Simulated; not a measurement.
Data:

CaAlSiH:
```cif
data_HAlCaSi
_chemical_formula_sum 'Ca1 Al1 Si1 H1'
_space_group_name_H-M_alt 'P3m1'
_space_group_IT_number 156
_space_group_name_Hall 'P 3 -2"'
_cell_length_a 4.14328
_cell_length_b 4.14328
_cell_length_c 4.69823
_cell_angle_alpha 90.000
_cell_angle_beta 90.000
_cell_angle_gamma 120.000
loop_
_atom_site_label
_atom_site_type_symbol
_atom_site_symmetry_multiplicity
_atom_site_Wyckoff_symbol
_atom_site_fract_x
_atom_site_fract_y
_atom_site_fract_z
_atom_site_occupancy
Ca1 Ca 1 a 0.00000 0.00000 0.99992 1
Al1 Al 1 c 0.66667 0.33333 0.45711 1
Si1 Si 1 b 0.33333 0.66667 0.56589 1
H1 H 1 c 0.66667 0.33333 0.08378 1
```

This is the PBE-relaxed structure.

Problem. All from plane-wave PAW PBE, unless another level is named. Predict the hole effective mass.

Solution. 0.32, 0.32, 0.37 mₑ (principal values).

Problem. What about the electron effective mass?

Solution. 0.13, 0.45, 0.84 mₑ (principal values).

Problem. Give the valence-band maximum.

Solution. at A.

The first step of the workflow began from a Materials Project structure, measured or hypothetical; the Crystallography Open Database copy checked does not list it. Whether it is the stable phase at ambient conditions was not checked. Symmetry was held in the PBE relaxation; its stability against distortions is not shown here.

Potentials: the later of the program's two PAW sets.

Edges and masses are those of Kohn–Sham bands, whose gap is no quasiparticle gap.
